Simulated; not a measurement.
Problem. HfSiO$_{4}$ in space group I4_1/amd (No. 141; Hf on 4a, Si on 4b, O on 16h) is relaxed with PBE in a plane-wave PAW code. What lattice parameters of the conventional cell result?

Solution. a = 6.647 Å, c = 6.015 Å.

Problem. Give the free coordinates with the occupied sites.

Solution. In one choice of origin and axes:

```json
[
 {"atom": "Hf", "site": "4a", "symmetry": "-4m2", "x": "0.0000", "y": "0.0000", "z": "0.0000"},
 {"atom": "Si", "site": "4b", "symmetry": "-4m2", "x": "0.0000", "y": "0.0000", "z": "0.5000"},
 {"atom": "O", "site": "16h", "symmetry": ".m.", "x": "0.3158", "y": "0.0000", "z": "0.0689"}
]
```

Problem. Is it a metal or does it have a gap at this level?

Solution. A gap of 5.31 eV, indirect.

The cell was relaxed with PBE under the symmetry of its start. No spin polarisation was allowed. Spin–orbit coupling is left out wherever it is not named.

Potentials: the earlier of the program's two PAW sets.
